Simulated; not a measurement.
Crystals of one structure type (wurtzite) and one family of elements, relaxed and computed with plane-wave PAW PBEsol.

```
crystal  gap (eV)    ε∞
-------  --------  ----
BP           0.83  9.30
BAs          1.02  9.80
AlAs         1.62  9.65
AlP          1.82  8.40
GaN          1.88     ?
BN           4.96  4.64
```

Question: Fit a straight line to ln ε∞ against ln E_g and predict the withheld value.

Answer: Least squares on the 5 shown rows: ln ε∞ = -0.42 × ln E_g + (2.300), with a scatter of 11 %. For GaN this gives 7.65. The run itself gave 5.90, outside the scatter: the line misses something about this case.

Not the usual ambient phase: BP, wurtzite; BAs, wurtzite; AlAs, wurtzite; AlP, wurtzite; BN, wurtzite. All cells were relaxed under the symmetry of their starts (and spin orders); stability against distortions was not tested throughout. Spin–orbit coupling is left out wherever it is not named.

Potentials: the later of the program's two PAW sets.
